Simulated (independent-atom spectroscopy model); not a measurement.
Model calculation of the refractive index n = 1 − δ + i β from Henke atomic scattering factors, independent atoms; the tables cover 30 eV to 30 keV.

The intended calculation: NdFe₁₀Mo₂, density 8.368 g/cm³, photon energy 2984.3 eV.

Question: This was typed. What does the program do?

```yaml
formula: NdFe10Mo2
density: 0.8368   # g/cm3
photon_energy: 2984.3   # eV
```

Answer: It runs and returns δ = 1.675e-05, β = 2.645e-06. The density was typed ten times too small, and δ and β scale with it. The sound input gives δ = 1.675e-04 and β = 2.645e-05.
